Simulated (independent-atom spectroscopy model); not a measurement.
X-ray reflectivity of CaF₂ / MgO

Simulated: specular X-ray reflectivity by Parratt recursion with Névot-Croce roughness and Henke factors; no beam divergence or background; θ is the grazing angle of incidence, not 2θ. Photon energy 8047.8 eV; layers from the top.

| layer | density (g/cm³) | thickness (nm) | roughness of its top (nm) |
| --- | --- | --- | --- |
| CaF₂ | 2.88 | 13.9 | 0.65 |
| MgO | 3.58 | substrate | 0.55 |

(θ (°), log₁₀ R): (0.100, -0.01), (0.150, -0.02), (0.200, -0.04), (0.250, -0.10), (0.300, -1.76), (0.350, -1.43), (0.400, -1.66), (0.450, -2.08), (0.500, -2.63), (0.550, -2.89), (0.600, -2.78), (0.650, -2.78), (0.700, -2.94), (0.750, -3.27), (0.800, -3.69), (0.850, -3.83), (0.900, -3.69), (0.950, -3.65), (1.000, -3.77), (1.050, -4.05), (1.100, -4.46), (1.150, -4.65), (1.200, -4.48), (1.250, -4.39), (1.300, -4.46), (1.350, -4.70), (1.400, -5.11), (1.450, -5.42), (1.500, -5.25), (1.550, -5.10), (1.600, -5.13), (1.650, -5.32), (1.700, -5.71), (1.750, -6.16), (1.800, -6.05), (1.850, -5.83), (1.900, -5.80), (1.950, -5.94), (2.000, -6.29), (2.050, -6.84), (2.100, -6.93), (2.150, -6.60), (2.200, -6.50), (2.250, -6.59), (2.300, -6.89), (2.350, -7.46), (2.400, -7.91), (2.450, -7.45), (2.500, -7.25), (2.550, -7.28)

The reflectivity stays below one half from 0.3° on. Away from its ends the grid shows 8 minima deeper than 0.02 in log₁₀ R, and log₁₀ R is -7.3 at 2.55°.
